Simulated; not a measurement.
Ru$_{5}$Si$_{3}$ (space group Pbam)

```yaml
crystal:
  lattice:
    - [5.20511, 0.00000, 0.00000]
    - [0.00000, 9.76987, 0.00000]
    - [0.00000, 0.00000, 4.01232]
  atoms:
    - { symbol: Si, position: [0.00000, 0.00000, 0.00000] }
    - { symbol: Si, position: [0.50000, 0.50000, 0.00000] }
    - { symbol: Si, position: [0.36661, 0.86391, 0.50000] }
    - { symbol: Si, position: [0.63339, 0.13609, 0.50000] }
    - { symbol: Si, position: [0.86661, 0.63609, 0.50000] }
    - { symbol: Si, position: [0.13339, 0.36391, 0.50000] }
    - { symbol: Ru, position: [0.00000, 0.50000, 0.00000] }
    - { symbol: Ru, position: [0.50000, 0.00000, 0.00000] }
    - { symbol: Ru, position: [0.15653, 0.77258, 0.00000] }
    - { symbol: Ru, position: [0.84347, 0.22742, 0.00000] }
    - { symbol: Ru, position: [0.65653, 0.72742, 0.00000] }
    - { symbol: Ru, position: [0.34347, 0.27258, 0.00000] }
    - { symbol: Ru, position: [0.33407, 0.60955, 0.50000] }
    - { symbol: Ru, position: [0.66593, 0.39045, 0.50000] }
    - { symbol: Ru, position: [0.83407, 0.89045, 0.50000] }
    - { symbol: Ru, position: [0.16593, 0.10955, 0.50000] }
```

E(V) scan at fixed shape, V₀ the volume above. The atoms relax within the cell's symmetry.

Computed with PBEsol (plane waves to 420 eV, PAW, scalar-relativistic). k mesh 7×4×9 (Γ-centred), Fermi-Dirac smearing 0.05 eV. Stress and pressure are positive under compression. Ru5Si3 is run without spin polarisation. Ru5Si3 was relaxed with its symmetry unable to fall. This structure of Ru5Si3 comes from the Materials Project and wasn't matched to a measured cell, so whether it has been observed is unchecked.

At one point of the scan the stress tensor (GPa) is:

```
    8.3      0.0      0.0
    0.0      9.2      0.0
    0.0      0.0      9.7
```

Problem. Which point is it?
A. V/V₀ = 0.940
B. V/V₀ = 0.970
C. V/V₀ = 0.985
D. V/V₀ = 0.955

Solution. B, V/V₀ = 0.970

(A scan under strain: stresses follow from slopes of the energy per volume, elastic moduli from its curvatures.)
